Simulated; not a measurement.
The relaxed structure here is a generated cell of HfO2: the first start was made by placing the elements on the sites of a structure type, and the end was not matched to a known phase here, so it may be hypothetical. Known forms of HfO2 include space group No. 14, 29, 137, 225.

One stationary structure of HfO2. Space group P6/mmm (No. 191). These are r2SCAN (plane waves to 500 eV, PAW, scalar-relativistic) values and carry that method's errors.

Space group P6/mmm (No. 191); a = 3.5775 Å, b = 3.5775 Å, c = 2.6618 Å, α = 90.00°, β = 90.00°, γ = 120.00°

```
atom  site  symmetry       x       y       z
----  ----  --------  ------  ------  ------
Hf      1a     6/mmm  0.0000  0.0000  0.0000
O       2d      -6m2  0.3333  0.6667  0.5000
```

Volume per atom: 9.83 Å³
Band gap: no gap (metallic)
Density of states at the Fermi level: about 0.40 states/eV/atom (0.05 eV Fermi–Dirac broadening, 15×15×17 k-mesh)
Shortest distances: O–O 2.07 Å; Hf–O 2.46 Å; Hf–Hf 2.66 Å
k-mesh: 15×15×17

Band energies at high-symmetry points (eV from the Fermi level; labels of this space group; no spin-orbit coupling), from −5 eV up to 3.6 eV:

| point | energies |
|---|---|
| Γ | -3.16 -2.39 -1.46 -1.46 -0.70 |
| M | -3.19 -1.63 -1.30 -1.16 -0.97 3.35 |
| K | -3.28 -3.28 -2.55 -2.55 -1.20 0.66 |
| A | -3.85 -3.85 -3.17 2.04 2.04 |
| L | -4.42 -1.65 0.21 |
| H | -4.02 -4.02 0.91 |

No spin polarisation in the result. The d or f electrons are treated with no Hubbard U.

The run could not lose the symmetry of its start: the end is stationary, and may be a saddle point rather than a minimum.

All atoms sit on sites fixed by symmetry, so only the cell could relax.
